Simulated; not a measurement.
Clean, relaxed (001) surface of Ta₂C, space group P-3m1 (No. 164) (top face towards +c; atoms held fixed, by place in the list: 1, 2, 3):

```xyz
6
Lattice="3.1223 0.0000 0.0000 -1.5611 2.7040 0.0000 0.0000 0.0000 24.4683" Properties=species:S:1:pos:R:3 pbc="T T T"
Ta    1.5611    0.9013    8.5000
C     0.0000    0.0000    9.7537
Ta    0.0000    1.8026   11.0073
Ta    1.5611    0.9013   13.5059
C     0.0000    0.0000   14.7499
Ta    0.0000    1.8026   15.9621
```

Theory: DFT PBE, scalar-relativistic, plane waves, PAW. Plane waves to 420 eV, a k mesh through Γ of 9×9×1 on the computed 6-atom cell and Gaussian smearing (0.10 eV); no spin polarisation. A dipole correction removes the field between periodic images along c.

F (atom) is put at the top (Ta) at (0.33, 0.67) site, one adsorbate per 8.4 Å², and relaxed. E_ads counts from the clean slab and the free adsorbate (spin-polarised where it has unpaired electrons); negative means bound. Heights count from the highest slab atom after relaxation. Bonded neighbours lie within 1.25 times the sum of covalent radii (1.35 for H) and, on that scale, within 12 % of the closest. With the adsorbate the cell is lengthened along c to keep the vacuum.

Problem. How strongly does it bind, and where does its anchoring atom end?

Solution. -5.41 eV; at (0.33, 0.67), 1 bonded neighbour (Ta).

Problem. How high does its anchoring atom sit over the highest slab atom, and what is the shortest contact with the surface?

Solution. 1.88 Å; F–Ta 1.88 Å.

Problem. The clean face has a work function of 4.77 eV. How does the adsorbate change it?

Solution. By +2.25 eV.

Each end is the local minimum or symmetric point that its start leads to. The slab is only 7.5 Å thick, so the energies aren't converged with thickness.

Spin polarisation was left out, and a magnetic state may lie lower.

Wall-clock times, where recorded: PBE relaxation (4 runs, 6 to 7 atoms), 23 s to 3.3 min each on one thread of Intel Xeon 6975P-C (Granite Rapids); PBE cell relaxation (3 atoms), 67 s on one thread of Intel Xeon Platinum 8488C (Sapphire Rapids); PBE single point, 8 min on one thread (processor not recorded). The times give a sense of scale, and aren't a controlled comparison. Some hosts were shared, and the program was a development build.
